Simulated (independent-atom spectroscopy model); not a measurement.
# X-ray reflectivity of SrTiO₃ / La / Si

Calculated: specular X-ray reflectivity by Parratt recursion with Névot-Croce roughness and Henke factors; no beam divergence or background; θ is the grazing angle of incidence, not 2θ. Photon energy 8047.8 eV; layers from the top.

| layer | density (g/cm³) | thickness (nm) | roughness of its top (nm) |
| --- | --- | --- | --- |
| SrTiO₃ | 4.52 | 1.61 | 0.54 |
| La | 6.05 | 44.4 | 0.54 |
| Si | 2.33 | substrate | 0.3 |

```
θ (°)  log₁₀ R
 0.07    -0.02
 0.09    -0.03
 0.11    -0.04
 0.13    -0.05
 0.15    -0.06
 0.17    -0.07
 0.19    -0.08
 0.21    -0.09
 0.23    -0.11
 0.25    -0.14
 0.27    -0.18
 0.29    -0.24
 0.31    -0.35
 0.33    -0.54
 0.35    -0.74
 0.37    -0.97
 0.39    -1.08
 0.41    -1.22
 0.43    -1.46
 0.45    -1.48
 0.47    -1.52
 0.49    -1.77
 0.51    -1.91
 0.53    -1.82
 0.55    -1.89
 0.57    -2.18
 0.59    -2.28
 0.61    -2.13
 0.63    -2.18
 0.65    -2.48
 0.67    -2.65
 0.69    -2.44
 0.71    -2.41
 0.73    -2.68
 0.75    -3.01
 0.77    -2.79
 0.79    -2.64
 0.81    -2.81
 0.83    -3.24
 0.85    -3.21
 0.87    -2.92
 0.89    -2.93
 0.91    -3.28
 0.93    -3.67
 0.95    -3.28
 0.97    -3.11
 0.99    -3.29
 1.01    -3.84
 1.03    -3.80
 1.05    -3.39
```

The reflectivity stays below one half from 0.31° on. Away from its ends the grid shows 7 minima deeper than 0.02 in log₁₀ R, and log₁₀ R is -3.4 at 1.05°.
